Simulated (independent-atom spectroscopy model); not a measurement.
**X-ray reflectivity of Co / SrTiO₃ / WS₂ / Si**

Simulated: specular X-ray reflectivity by Parratt recursion with Névot-Croce roughness and Henke factors; no beam divergence or background; θ is the grazing angle of incidence, not 2θ. Photon energy 8047.8 eV; layers from the top.

```
 layer  density (g/cm³)  thickness (nm)  roughness of its top (nm)
    Co             8.15            15.6                       0.31
SrTiO₃              4.5            7.23                       0.44
   WS₂             7.07            2.14                       0.32
    Si             2.33       substrate                       0.58
```

(θ (°), log₁₀ R): (0.090, -0.03), (0.130, -0.05), (0.170, -0.06), (0.210, -0.08), (0.250, -0.11), (0.290, -0.15), (0.330, -0.22), (0.370, -0.38), (0.410, -0.61), (0.450, -1.09), (0.490, -1.73), (0.530, -1.30), (0.570, -1.36), (0.610, -1.87), (0.650, -2.33), (0.690, -2.06), (0.730, -2.21), (0.770, -2.57), (0.810, -2.31), (0.850, -2.17), (0.890, -2.43), (0.930, -3.47), (0.970, -3.06), (1.010, -2.53), (1.050, -2.54), (1.090, -2.95), (1.130, -3.62), (1.170, -3.26), (1.210, -3.14), (1.250, -3.46), (1.290, -3.69), (1.330, -3.28), (1.370, -3.15), (1.410, -3.36), (1.450, -4.10), (1.490, -4.22), (1.530, -3.60), (1.570, -3.49), (1.610, -3.68), (1.650, -4.02)

The reflectivity stays below one half from 0.37° on. Away from its ends the grid shows 7 minima deeper than 0.02 in log₁₀ R, and log₁₀ R is -4.0 at 1.65°.
